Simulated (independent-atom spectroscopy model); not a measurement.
Simulated for a thin specimen: atoms × partial cross section (first Born approximation, Dirac-Hartree-Slater continuum), single scattering, no white lines or giant resonances. Listed are K, p, d and f edges from 35 to 3200 eV; where a pair is split by more than 0.35 of the window only the lower edge is given, and overlap of windows is ignored. Conditions: 200 keV beam, collection semi-angle 50 mrad, window 100 eV.

**Question.** Which composition gives this spectrum?

| edge (eV) | relative intensity |
| --- | --- |
| 55 | 100.0 |
| 202 | 49.9 |
| 361 | 6.9 |
| 532 | 8.3 |
| 2371 | 0.23 |

In this model the signal per atom, relative to the largest, is 1.00 for the peak at 55, 0.499 for the peak at 202, 0.0278 for the peak at 532.

A. LiNbO₃
B. LiNbO₂
C. LiNb₂O₄
D. Li₃NbO₄

**Answer.** A. Assignments: 55 Li K, 202 Nb M4,5, 361 Nb M2,3, 532 O K, 2371 Nb L3. Intensity over signal per atom gives Li 100.0/1.00 ≈ 100, Nb 49.9/0.499 ≈ 100, O 8.3/0.0278 ≈ 300, in the ratio 1 : 1 : 3.
